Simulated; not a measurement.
In₂O₃:
```
In2O3
1.0
   -5.14413     5.14413     5.14413
    5.14413    -5.14413     5.14413
    5.14413     5.14413    -5.14413
In O
16 24
Cartesian
  5.14413   2.57206   0.34782
  0.00000   2.57206   4.79631
  5.14413  -2.57206   4.79631
  0.00000   7.71619   0.34782
  0.34782   5.14413   2.57206
  4.79631   0.00000   2.57206
  4.79631   5.14413  -2.57206
  0.34782   0.00000   7.71619
  2.57206   0.34782   5.14413
  2.57206   4.79631   0.00000
 -2.57206   4.79631   5.14413
  7.71619   0.34782   0.00000
  2.57206  -2.57206   2.57206
  2.57206   2.57206  -2.57206
  2.57206   2.57206   2.57206
 -2.57206   2.57206   2.57206
  4.00990   1.58935   3.93394
  1.13423   3.55478   1.21019
  6.27836   3.55478   3.93394
 -1.13423   1.58935   1.21019
 -1.13423   3.55478   6.35431
  6.27836   1.58935  -1.21019
  1.13423   1.58935   6.35431
  4.00990   3.55478  -1.21019
  3.93394   4.00990   1.58935
  1.21019   1.13423   3.55478
  3.93394   6.27836   3.55478
  1.21019  -1.13423   1.58935
  6.35431  -1.13423   3.55478
 -1.21019   6.27836   1.58935
  6.35431   1.13423   1.58935
 -1.21019   4.00990   3.55478
  1.58935   3.93394   4.00990
  3.55478   1.21019   1.13423
  3.55478   3.93394   6.27836
  1.58935   1.21019  -1.13423
  3.55478   6.35431  -1.13423
  1.58935  -1.21019   6.27836
  1.58935   6.35431   1.13423
  3.55478  -1.21019   4.00990
```

This is the PBE-relaxed structure. Tensor components refer to the Cartesian frame of this cell.

Task: All from DFT-PBE with PAW potentials, unless another level is named. Predict the formation energy from the elements (no fitted shifts).

Result: -149 kJ/mol of atoms.

Task: And the band gap?

Result: 0.94 eV (smallest direct gap 0.94 eV).

Task: Give the conduction-band minimum.

Result: at Γ.

Task: What about the valence-band maximum?

Result: off the standard path, at k = (-0.104, -0.083, 0.083).

Space group Ia-3 (bixbyite). The cell was relaxed with PBE under the symmetry of its start. The references are the lowest solids computed at this level, not always the standard phases (solids in place of the gases). Scalar-relativistic: spin–orbit coupling is off unless named, which matters more the heavier the elements.

Potentials: the earlier of the program's two PAW sets.
